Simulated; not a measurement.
LaScO3:
```cif
data_La4O12Sc4
_chemical_formula_sum 'La4 O12 Sc4'
_space_group_name_H-M_alt 'P 1'
_space_group_IT_number 1
_cell_length_a 5.79595
_cell_length_b 8.09642
_cell_length_c 5.67826
_cell_angle_alpha 90.000
_cell_angle_beta 90.000
_cell_angle_gamma 90.000
loop_
_space_group_symop_operation_xyz
  'x, y, z'
loop_
_atom_site_label
_atom_site_type_symbol
_atom_site_fract_x
_atom_site_fract_y
_atom_site_fract_z
_atom_site_occupancy
La1 La 0.95608 0.25000 0.01092 1
La2 La 0.04392 0.75000 0.98908 1
La3 La 0.54392 0.75000 0.51092 1
La4 La 0.45608 0.25000 0.48908 1
O1 O 0.29587 0.94787 0.70424 1
O2 O 0.70413 0.44787 0.29576 1
O3 O 0.20413 0.05213 0.20424 1
O4 O 0.79587 0.55213 0.79576 1
O5 O 0.70413 0.05213 0.29576 1
O6 O 0.29587 0.55213 0.70424 1
O7 O 0.79587 0.94787 0.79576 1
O8 O 0.20413 0.44787 0.20424 1
Sc1 Sc 0.50000 0.00000 0.00000 1
Sc2 Sc 0.50000 0.50000 0.00000 1
Sc3 Sc 0.00000 0.00000 0.50000 1
Sc4 Sc 0.00000 0.50000 0.50000 1
O9 O 0.53216 0.25000 0.90203 1
O10 O 0.46784 0.75000 0.09797 1
O11 O 0.96784 0.75000 0.40203 1
O12 O 0.03216 0.25000 0.59797 1
```

Relaxed with r²SCAN.

Question: Give the optical modes at the zone centre with their infrared activity from DFPT, r²SCAN (plane waves, PAW).

Answer: Transverse frequencies, without the LO–TO term; a row sums one degenerate level.

```
ω (cm⁻¹)  degeneracy  IR ((D/Å)²/amu)     activity
--------  ----------  ---------------  -----------
92                 1             0.00  IR-inactive
102                1             0.00  IR-inactive
105                1             1.84           IR
107                1             1.35           IR
112                1             0.00  IR-inactive
119                1             0.00  IR-inactive
123                1             0.00  IR-inactive
138                1            36.36           IR
144                1             0.00  IR-inactive
149                1             0.00  IR-inactive
158                1            46.29           IR
163                1             0.00  IR-inactive
167                1            45.67           IR
170                1             0.00  IR-inactive
187                1             3.39           IR
197                1             0.00  IR-inactive
215                1             0.00  IR-inactive
226                1             1.50           IR
229                1             0.00  IR-inactive
248                1             0.00  IR-inactive
252                1             4.25           IR
275                1            33.16           IR
277                1            24.68           IR
277                1             0.00  IR-inactive
286                1             0.00  IR-inactive
292                1            39.75           IR
309                1             0.00  IR-inactive
311                1            54.08           IR
313                1             6.19           IR
321                1            54.51           IR
323                1            58.76           IR
324                1             0.00  IR-inactive
338                1             0.00  IR-inactive
346                1             0.00  IR-inactive
353                1             0.00  IR-inactive
354                1            33.09           IR
358                1            10.16           IR
383                1             2.67           IR
401                1             0.00  IR-inactive
406                1             0.00  IR-inactive
411                1             0.00  IR-inactive
414                1             5.25           IR
440                1             0.12           IR
447                1             0.00  IR-inactive
458                1             0.00  IR-inactive
470                1             0.00  IR-inactive
471                1            27.09           IR
475                1             0.00  IR-inactive
477                1            23.69           IR
477                1             0.00  IR-inactive
479                1             0.00  IR-inactive
493                1             0.00  IR-inactive
501                1            14.83           IR
530                1             1.18           IR
612                1             0.00  IR-inactive
651                1             0.00  IR-inactive
669                1             0.00  IR-inactive
```

Question: How high does the top mode go among those that the LO–TO term moves?

Answer: 648 cm⁻¹ for q along x, 639 cm⁻¹ for q along y, 652 cm⁻¹ for q along z.

Space group Pnma. The cell was relaxed with r²SCAN under the symmetry of its start. No spin polarisation was allowed. Spin–orbit coupling is left out wherever it is not named.

Potentials: the later of the program's two PAW sets.
